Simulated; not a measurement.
SiRu (CsCl type, Pm-3m) is relaxed with PBEsol (plane waves, PAW). What lattice parameters of the conventional cell result?

a = 2.909 Å.

Is it a metal or does it have a gap at this level?

No gap at this level.

The first step of the workflow began from a Materials Project structure, measured or hypothetical; the Crystallography Open Database copy checked does not list it. Its standing as an ambient phase is unchecked. The cell was relaxed with PBEsol under the symmetry of its start; its stability against distortions is not shown here. No spin polarisation was allowed. Scalar-relativistic: spin–orbit coupling is off unless named, which matters more the heavier the elements.

Potentials: the later of the program's two PAW sets.
